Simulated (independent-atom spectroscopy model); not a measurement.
**X-ray reflectivity of Sn / Ti / ZnO / SiC**

Calculated: specular X-ray reflectivity by Parratt recursion with Névot-Croce roughness and Henke factors; no beam divergence or background; θ is the grazing angle of incidence, not 2θ. Photon energy 8047.8 eV; layers from the top.

| layer | density (g/cm³) | thickness (nm) | roughness of its top (nm) |
| --- | --- | --- | --- |
| Sn | 7.23 | 23.5 | 0.67 |
| Ti | 4.41 | 4.22 | 0.57 |
| ZnO | 5.58 | 45.9 | 0.49 |
| SiC | 3.21 | substrate | 0.45 |

(θ (°), log₁₀ R): (0.060, -0.02), (0.070, -0.02), (0.080, -0.02), (0.090, -0.03), (0.100, -0.03), (0.110, -0.03), (0.120, -0.03), (0.130, -0.04), (0.140, -0.04), (0.150, -0.05), (0.160, -0.05), (0.170, -0.05), (0.180, -0.06), (0.190, -0.06), (0.200, -0.07), (0.210, -0.07), (0.220, -0.08), (0.230, -0.08), (0.240, -0.09), (0.250, -0.09), (0.260, -0.10), (0.270, -0.11), (0.280, -0.12), (0.290, -0.13), (0.300, -0.15), (0.310, -0.17), (0.320, -0.19), (0.330, -0.22), (0.340, -0.26), (0.350, -0.32), (0.360, -0.37), (0.370, -0.48), (0.380, -0.64), (0.390, -0.77), (0.400, -0.98), (0.410, -1.22), (0.420, -1.13), (0.430, -1.06), (0.440, -1.12), (0.450, -1.15), (0.460, -1.11), (0.470, -1.14), (0.480, -1.31), (0.490, -1.59), (0.500, -1.72), (0.510, -1.74), (0.520, -1.90), (0.530, -2.15), (0.540, -2.00), (0.550, -1.73), (0.560, -1.65), (0.570, -1.71), (0.580, -1.81), (0.590, -1.81), (0.600, -1.75), (0.610, -1.77), (0.620, -1.94), (0.630, -2.25), (0.640, -2.51), (0.650, -2.44)

The reflectivity stays below one half from 0.35° on. Away from its ends the grid shows 5 minima deeper than 0.02 in log₁₀ R, and log₁₀ R is -2.4 at 0.65°.
